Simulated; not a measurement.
Problem. Monolayer Zr₂NS₂ (M2XT2 MXene (fcc sites)-type, P-3m1 in the vacuum cell, 5 atoms) is relaxed with plane-wave PAW PBE. What in-plane lattice and thickness result?

Solution. a = 3.439 Å; 5.73 Å between the outermost nuclei.

Electronic character: metallic. Work function: 5.79 eV. Gap with spin–orbit coupling: none. Highest zone-centre frequency: 13.76 THz. Dynamical stability at Γ: no clearly imaginary mode.

The layer was typed in or built on a layer type; whether it exists free-standing was not checked. Symmetry was held in the PBE relaxation. The workflow began spin-polarised and lost its moments. As this level gives no gap, phonon frequencies hold no LO–TO term and depend on the k-mesh and smearing (Fermi–Dirac, 0.1 eV here). Scalar-relativistic: spin–orbit coupling is off unless named, which matters more the heavier the elements.

Potentials: the later of the program's two PAW sets.
